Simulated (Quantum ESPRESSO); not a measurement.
```yaml
crystal:
  lattice:
    - [4.20979, 0.00000, 0.00000]
    - [0.00000, 4.20979, 0.00000]
    - [0.00000, 0.00000, 4.33736]
  atoms:
    - { symbol: Cs, position: [0.00000, 0.00000, 0.00000] }
    - { symbol: Mg, position: [0.50000, 0.50000, 0.50000] }
    - { symbol: F, position: [0.00000, 0.50000, 0.50000] }
    - { symbol: F, position: [0.50000, 0.00000, 0.50000] }
    - { symbol: F, position: [0.50000, 0.50000, 0.00000] }
```
The cell was made here from a computed Materials Project entry: strained by +2 % along the cube axis and by -1 % across it, atoms relaxed (PBE without dispersion, pw.x of a modified build of Quantum ESPRESSO, symmetry kept). The parent is CsMgF3 in Pm-3m; whether this form has been observed was not checked. Stability against distortions was not tested.

A lattice sum over point charges, one formal value an element (Cs +1, Mg +2, F -1), with no Sternheimer factor, costs far less than a self-consistent run. Taken along the main axis of each site's self-consistent tensor, it gives:

```tsv
site	V along that axis, point charges (a.u.)
Cs (atom 1)	0.000
Mg (atom 2)	0.005
F1 (atoms 3, 4)	0.087
F2 (atom 5)	0.074
```

### Question
How do the values of a PBE PAW density (pw.x of Quantum ESPRESSO, JTH datasets) with the all-electron reconstruction of Petrilli and co-workers compare?

### Answer
| site | Vzz, PAW (a.u.) | PAW over point charges |
|---|---|---|
| Cs | 0.040 | – |
| Mg | 0.058 | 11 |
| F1 | 0.716 | 8.2 |
| F2 | 0.728 | 9.8 |
  Cores are frozen. Against all-electron runs on small test molecules, this scheme's |Vzz| missed by −6 to +4 % (−29 % in KF) on F. Cs, Mg had no test against all-electron runs. Spin–orbit coupling is left out, a limit on Cs.
